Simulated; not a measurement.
IrRh:
```yaml
crystal:
  lattice:
    - [1.35159, 0.78034, 4.40959]
    - [-1.35159, 0.78034, 4.40959]
    - [0.00000, -1.56068, 4.40959]
  atoms:
    - { symbol: Ir, position: [0.00000, 0.00000, 0.00000] }
    - { symbol: Rh, position: [0.50000, 0.50000, 0.50000] }
```

Relaxed with r²SCAN. Special points in fractions of this cell's reciprocal vectors: Γ (0.000, 0.000, 0.000); T (0.500, 0.500, 0.500); H2 (0.812, 0.188, 0.500); H0 (0.500, -0.188, 0.188); L (0.500, 0.000, 0.000); S0 (0.344, -0.344, 0.000); S2 (0.656, 0.000, 0.344); F (0.500, 0.000, 0.500).

Task: List the band energies nearest the Fermi level at these points for plane-wave PAW r²SCAN.

Result: In eV from the Fermi level; about four levels below and three above (degenerate sets whole), none deeper than 8.9 eV; … stands for higher levels left out; points with the same levels are listed once.

| k | below | above |
|---|---|---|
| Γ | -3.43 -3.43 -1.18 -1.18 | 0.13 0.81 0.81 |
| T | -1.17 -1.17 -0.72 -0.72 | … |
| H2 | -3.64 -3.19 -1.67 -1.62 | 0.30 0.63 6.41 |
| L | -3.23 -3.10 -1.90 -1.70 | 0.49 1.41 3.76 |
| S0 | -3.83 -3.16 -1.84 -1.34 | 0.10 0.59 6.20 |
| F | -7.21 -6.68 -3.68 -3.64 | 0.09 0.41 0.66 |

Space group R-3m. The first step of the workflow began from a Materials Project structure, measured or hypothetical; the Crystallography Open Database copy checked does not list it. With Ir and Rh taken as one species the cell has the higher symmetry Fm-3m, so it may be an ordered model of a mixed-site phase. Its standing as an ambient phase is unchecked. The cell was relaxed with r²SCAN under the symmetry of its start; its stability against distortions is not shown here. The run is not spin-polarised. Spin–orbit coupling is left out wherever it is not named.

Potentials: the later of the program's two PAW sets.
